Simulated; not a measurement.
A starting guess for BeS:

```yaml
crystal:
  lattice:
    - [3.38109, 0.00000, 0.00000]
    - [-1.69054, 2.92811, 0.00000]
    - [0.00000, 0.00000, 4.71241]
  atoms:
    - { symbol: Be, position: [0.00000, 0.00000, 0.00000] }
    - { symbol: Be, position: [0.00000, 0.00000, 0.50000] }
    - { symbol: S, position: [0.33333, 0.66667, 0.25000] }
    - { symbol: S, position: [0.66667, 0.33333, 0.75000] }
```

Q: What pressure does PBE (plane waves, PAW) find here?

A: 7.5 GPa.

Q: Cell and atoms are relaxed under the start's symmetry. What changes?

A: The volume grows by 6.1 % and the energy changes by -96 meV/atom; space group P6_3/mmc. Structure at the end of this first relaxation, on a coarse k-mesh:
```yaml
crystal:
  lattice:
    - [3.30070, 0.00000, 0.00000]
    - [-1.65035, 2.85849, 0.00000]
    - [0.00000, 0.00000, 5.24639]
  atoms:
    - { symbol: Be, position: [0.00000, 0.00000, 0.00000] }
    - { symbol: Be, position: [0.00000, 0.00000, 0.50000] }
    - { symbol: S, position: [0.33333, 0.66667, 0.25000] }
    - { symbol: S, position: [0.66667, 0.33333, 0.75000] }
```

The start of the workflow was typed in or built on a structure type; neither database checked (COD, Materials Project) lists it. COD files the formula under space group No. 216, so this cell is another polymorph or a model. Whether it is the stable phase at ambient conditions was not checked. Symmetry was held in the PBE relaxation; whether a distortion lowers the energy is not shown.

Potentials: the earlier of the program's two PAW sets.
